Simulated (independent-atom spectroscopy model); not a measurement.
# Pm₃Pb: ion backscattering

Material: Pm₃Pb, density 8.907 g/cm³ (from a DFT-relaxed cell). Calculated for a thin film: kinematic factor at the mean atomic weight, Rutherford cross section in the laboratory frame with L'Ecuyer screening, area = atoms × cross section. Energy loss, isotope splitting and nuclear resonances are left out, resolution is ideal, and atoms about as light as the ion give no peak.

Input settings:

```yaml
task: "rbs"
elements: ["Pm", "Pb"]
counts: [3, 1]
density: 8.907   # g/cm^3
ion: "He"
ion_energy: 1.5   # MeV
scattering_angle: 120   # deg
```

Conditions: 1.5 MeV ⁴He ions, scattering angle 120°.

| energy (keV) | assignment | relative intensity | kinematic factor | cross section (b/sr) |
| --- | --- | --- | --- | --- |
| 1381 | Pm | 100.0 | 0.9205 | 15.0 |
| 1416 | Pb | 59.8 | 0.9437 | 26.9 |

Q: How do the shares of the listed intensity compare with the atomic fractions?

A: Pm: 62.6 % of the intensity, 75.0 % of the atoms; Pb: 37.4 % of the intensity, 25.0 % of the atoms. The Rutherford cross section grows roughly as Z².
